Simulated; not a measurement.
Is this Sc2Os stable against decomposition?

Method: DFT PBE, scalar-relativistic, plane waves, PAW. All cells share a 420 eV cutoff and Γ-centred k meshes spaced at most about 0.3 Å⁻¹ (about 0.25 or finer for metals, 2π included). No spin polarisation.

Energies over the elements count from the elements' standard structures at the same level, with no fitted energy shifts.

All energies are static (0 K, no zero-point motion). Spin–orbit coupling, which can matter for Os, is left out.

The competitors are the elements and 3 reference phases of this chemical system (from databases or known types: Sc11Os4, Sc3Os, ScOs2), relaxed at the same level; other known phases may be missing.

The candidate was reached from: ordered superstructure of fcc.

```cif
data_structure
_symmetry_space_group_name_H-M 'P4/nmm:1'
_symmetry_Int_Tables_number 129
_cell_length_a 2.9447
_cell_length_b 2.9447
_cell_length_c 13.8823
_cell_angle_alpha 90.000
_cell_angle_beta 90.000
_cell_angle_gamma 90.000
_cell_volume 120.37
loop_
_atom_site_label
_atom_site_type_symbol
_atom_site_symmetry_multiplicity
_atom_site_Wyckoff_symbol
_atom_site_fract_x
_atom_site_fract_y
_atom_site_fract_z
_atom_site_occupancy
Sc1 Sc 2 c 0.50000 0.00000 0.79563 1
Sc2 Sc 2 c 0.00000 0.50000 0.59154 1
Os1 Os 2 c 0.50000 0.00000 0.05812 1
```

Q: Where does it stand against these competitors?

A: Not stable. Its formation energy is 0.001 eV/atom. The lowest competing mixture at this composition is this:

| phase | space group | source | share of atoms | ΔE_f (eV/atom) |
| --- | --- | --- | --- | --- |
| ScOs2 | P6_3/mmc (No. 194) | Materials Project | 0.1667 | -0.377 |
| Sc11Os4 | Fm-3m (No. 225) | Materials Project | 0.8333 | -0.358 |

The mixture lies at -0.361 eV/atom, and the candidate lies 0.36 eV/atom above it. The candidate matches no cell in the subsets of the Crystallography Open Database and the Materials Project at hand. A phase this far over the hull is unlikely to be made.
